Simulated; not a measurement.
SiO$_{2}$:
Space group Ima2 (No. 46); a = 9.888 Å, b = 8.562 Å, c = 5.120 Å, α = 90.00°, β = 90.00°, γ = 90.00°

```json
[
 {"atom": "Si", "site": "8c", "symmetry": "1", "x": "0.0926", "y": "0.1499", "z": "0.0003"},
 {"atom": "O", "site": "8c", "symmetry": "1", "x": "0.0593", "y": "0.2874", "z": "0.2088"},
 {"atom": "O", "site": "4a", "symmetry": "..2", "x": "0.0000", "y": "0.0000", "z": "0.0629"},
 {"atom": "O", "site": "4b", "symmetry": "m..", "x": "0.2500", "y": "0.0982", "z": "0.0243"}
]
```
(The calculation used a cell of 12 atoms; values per cell refer to that cell.)

Relaxed at zero pressure with plane-wave PAW PBEsol.

### Question
The volume is lowered by 9 % and shape and atoms relax at that volume. What pressure results, and how do the axes share the change?

### Answer
2.1 GPa; a 2.9 %, b -7.1 %, c -4.8 %; the energy rises by 11 meV/atom.

### Question
The gap sampled on the k-mesh is 5.73 eV before. And after?

### Answer
5.83 eV.

### Question
Give the new structure.

### Answer

Space group Ima2 (No. 46); a = 10.1762 Å, b = 7.9531 Å, c = 4.8743 Å, α = β = γ = 90.00°

| atom | site | symmetry | x | y | z |
|---|---|---|---|---|---|
| Si | 8c | 1 | 0.1029 | 0.1415 | 0.0004 |
| O | 8c | 1 | 0.0808 | 0.3111 | 0.1803 |
| O | 4a | ..2 | 0.0000 | 0.0000 | 0.0945 |
| O | 4b | m.. | 0.2500 | 0.0684 | 0.0494 |

The phase is kept; no other phase was compared at this pressure.

The workflow started from a Materials Project entry (that database holds measured and hypothetical structures alike); the Crystallography Open Database copy checked does not list it. It is not the phase usual at ambient conditions (space group No. 92, 152, 154). The cell was relaxed with PBEsol under the symmetry of its start; whether a distortion lowers the energy is not shown.

Potentials: the earlier of the program's two PAW sets. The files were generated under PBE; for other functionals the program regenerates the frozen cores, and for LDA and PBEsol the local potential too.
